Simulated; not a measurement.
The cell whose phonons are given is a generated cell of Rh: the first start was made by placing the elements on the sites of a structure type, and the end was not matched to a known phase here, so it may be hypothetical. Known forms of Rh include space group No. 225.

Phonons of a relaxed structure of Rh by density-functional perturbation theory (low response-accuracy setting, no LO–TO term) at Γ and zone-boundary points with q components 0 or ½ of the primitive reciprocal vectors. Computed with PBEsol (plane waves to 420 eV, PAW, scalar-relativistic). Γ-centred k-mesh 20×20×18, Fermi–Dirac smearing 0.05 eV. The values are rounded to 5 cm⁻¹; in metals and narrow-gap cells they move by 10 % and more with mesh and smearing.

```yaml
crystal:
  lattice:
    - [2.60260, 0.00000, 0.00000]
    - [-1.30130, 2.25392, 0.00000]
    - [0.00000, 0.00000, 2.50548]
  atoms:
    - { symbol: Rh, position: [0.00000, 0.00000, 0.00000] }
```

Space group P6/mmm (No. 191), AFLOW prototype A_hP1_191_a (A_f, as in Sn).

Q: Are there soft modes? Where, and how strong?

A: It is dynamically unstable: imaginary modes at A (0, 0, ½) (60i cm⁻¹).

Q: Give the phonon wavenumbers.

A: 
```csv
q,wavenumbers (cm⁻¹; i marks imaginary)
Γ,0 (×3)
"M (½, 0, 0)","40, 125, 210"
"A (0, 0, ½)","60i (×2), 185"
"L (½, 0, ½)","125, 155, 180"
```

Q: The atoms are displaced along the most unstable mode at A (0, 0, ½) (one member of a degenerate set) (largest move 0.15 Å) and cell and atoms are relaxed. What results?

A: The pattern moves Rh by 1.00 (largest amplitude of each element, relative to the largest of all) and lowers the symmetry to Cmcm (No. 63) in a cell of 2 atoms. On relaxation it does not go back: it reaches P6₃/mmc (No. 194), hcp (Mg type), 0.51 eV/atom below the parent; volume -7.8 %.

Rh is taken in the hexagonal space group P6₃/mmc (No. 194), the hcp (Mg type) structure, Pearson symbol hP2. Cell: a = 2.688 Å, b = 2.688 Å, c = 4.335 Å, α = 90.00°, β = 90.00°, γ = 120.00°. Rh on 2c is surrounded by 12 Rh at 2.665–2.688 Å (anticuboctahedral). (Neighbours: up to the widest gap in distance over summed covalent radii, below 1.35, at either atom.)

No spin polarisation in the result.
